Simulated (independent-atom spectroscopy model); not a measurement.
**X-ray reflectivity of ZrO₂ / La / AlN / Si**

Calculated: specular X-ray reflectivity by Parratt recursion with Névot-Croce roughness and Henke factors; no beam divergence or background; θ is the grazing angle of incidence, not 2θ. Photon energy 10000 eV; layers from the top.

```
layer  density (g/cm³)  thickness (nm)  roughness of its top (nm)
 ZrO₂             5.45            35.9                       0.28
   La             5.96            44.3                       0.83
  AlN             2.88            4.41                       0.63
   Si             2.33       substrate                       0.42
```

(θ (°), log₁₀ R): (0.060, -0.01), (0.070, -0.01), (0.080, -0.01), (0.090, -0.01), (0.100, -0.01), (0.110, -0.01), (0.120, -0.01), (0.130, -0.01), (0.140, -0.02), (0.150, -0.02), (0.160, -0.02), (0.170, -0.02), (0.180, -0.02), (0.190, -0.03), (0.200, -0.03), (0.210, -0.03), (0.220, -0.04), (0.230, -0.05), (0.240, -0.06), (0.250, -0.09), (0.260, -0.21), (0.270, -0.62), (0.280, -0.66), (0.290, -0.78), (0.300, -0.94), (0.310, -1.21), (0.320, -1.23), (0.330, -1.20), (0.340, -1.33), (0.350, -1.34), (0.360, -1.44), (0.370, -1.73), (0.380, -1.70), (0.390, -1.64), (0.400, -1.78), (0.410, -1.79), (0.420, -1.72), (0.430, -1.86), (0.440, -2.12), (0.450, -2.07), (0.460, -2.01), (0.470, -2.17), (0.480, -2.23), (0.490, -2.07), (0.500, -2.08), (0.510, -2.32), (0.520, -2.45), (0.530, -2.31), (0.540, -2.36), (0.550, -2.60), (0.560, -2.55), (0.570, -2.34), (0.580, -2.39), (0.590, -2.66), (0.600, -2.70), (0.610, -2.53), (0.620, -2.61), (0.630, -2.94), (0.640, -2.87), (0.650, -2.61)

The reflectivity stays below one half from 0.27° on. Away from its ends the grid shows 9 minima deeper than 0.02 in log₁₀ R, and log₁₀ R is -2.6 at 0.65°.
